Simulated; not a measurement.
The start is a generated cell, FeCo placed in the CsCl structure type. A full variable-cell relaxation at zero pressure is run with PBEsol (plane waves to 420 eV, PAW, scalar-relativistic). The first steps use a coarse 12×12×12 k-mesh.

The start:
```
FeCo
1.0
    2.73417     0.00000     0.00000
    0.00000     2.73417     0.00000
    0.00000     0.00000     2.73417
Fe Co
1 1
Direct
  0.00000   0.00000   0.00000
  0.50000   0.50000   0.50000
```
Spin-polarised start, with parallel moments on Fe, Co.

### Question
What pressure does the first self-consistent step give?

### Answer
+19.0 GPa (positive: the cell is compressed).

### Question
By how much does the energy per atom fall from start to end?

### Answer
0.04 eV/atom.

### Question
How do the shortest distances between atoms change?

### Answer
The closest pairs of elements (up to four, under 3.6 Å), start → end: Co–Fe 2.37 → 2.42 Å; Fe–Fe 2.73 → 2.80 Å; Co–Co 2.73 → 2.80 Å.

### Question
Is the relaxed structure metallic? Give its gap.

### Answer
Zero (metallic).

### Question
Give the final cell and atomic positions.

### Answer

```cif
data_CoFe
_chemical_formula_sum 'Fe1 Co1'
_space_group_name_H-M_alt 'Pm-3m'
_space_group_IT_number 221
_space_group_name_Hall '-P 4 2 3'
_cell_length_a 2.80013
_cell_length_b 2.80013
_cell_length_c 2.80013
_cell_angle_alpha 90.000
_cell_angle_beta 90.000
_cell_angle_gamma 90.000
loop_
_atom_site_label
_atom_site_type_symbol
_atom_site_symmetry_multiplicity
_atom_site_Wyckoff_symbol
_atom_site_fract_x
_atom_site_fract_y
_atom_site_fract_z
_atom_site_occupancy
Fe1 Fe 1 a 0.00000 0.00000 0.00000 1
Co1 Co 1 b 0.50000 0.50000 0.50000 1
```

The space group stays Pm-3m (No. 221) (the run could not lower it); the end is CsCl type, with 2 atoms in the primitive magnetic cell. Final values are on a 17×17×17 k-mesh of the relaxed cell. Spin state reached: ferromagnetic (net 2.22 μB/atom), from parallel starting moments; other spin orders were not run from this start.

The run could not lose the symmetry of its start; a randomly shaken copy of 2 atoms returns to this structure.

All atoms sit on sites fixed by symmetry, so only the cell could relax.
